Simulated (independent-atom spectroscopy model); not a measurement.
# X-ray reflectivity of Si₃N₄ / La₂O₃ / MgO

Simulated: specular X-ray reflectivity by Parratt recursion with Névot-Croce roughness and Henke factors; no beam divergence or background; θ is the grazing angle of incidence, not 2θ. Photon energy 8047.8 eV; layers from the top.

| layer | density (g/cm³) | thickness (nm) | roughness of its top (nm) |
| --- | --- | --- | --- |
| Si₃N₄ | 2.88 | 39.8 | 0.85 |
| La₂O₃ | 6.03 | 6.95 | 0.37 |
| MgO | 3.58 | substrate | 0.13 |

(θ (°), log₁₀ R): (0.070, 0.00), (0.090, -0.01), (0.110, -0.01), (0.130, -0.01), (0.150, -0.01), (0.170, -0.01), (0.190, -0.02), (0.210, -0.02), (0.230, -0.03), (0.250, -0.09), (0.270, -0.47), (0.290, -0.42), (0.310, -1.62), (0.330, -0.83), (0.350, -0.78), (0.370, -1.34), (0.390, -1.77), (0.410, -1.19), (0.430, -1.23), (0.450, -1.76), (0.470, -2.40), (0.490, -1.74), (0.510, -1.65), (0.530, -1.98), (0.550, -3.04), (0.570, -2.61), (0.590, -2.21), (0.610, -2.29), (0.630, -2.81), (0.650, -4.38), (0.670, -3.21), (0.690, -2.94), (0.710, -3.00), (0.730, -3.14), (0.750, -3.35), (0.770, -3.95), (0.790, -4.06), (0.810, -3.26), (0.830, -3.03), (0.850, -3.15), (0.870, -3.74), (0.890, -3.96), (0.910, -3.24), (0.930, -3.05), (0.950, -3.18), (0.970, -3.65), (0.990, -3.80), (1.010, -3.35), (1.030, -3.22), (1.050, -3.37)

The reflectivity stays below one half from 0.27° on. Away from its ends the grid shows 9 minima deeper than 0.02 in log₁₀ R, and log₁₀ R is -3.4 at 1.05°.
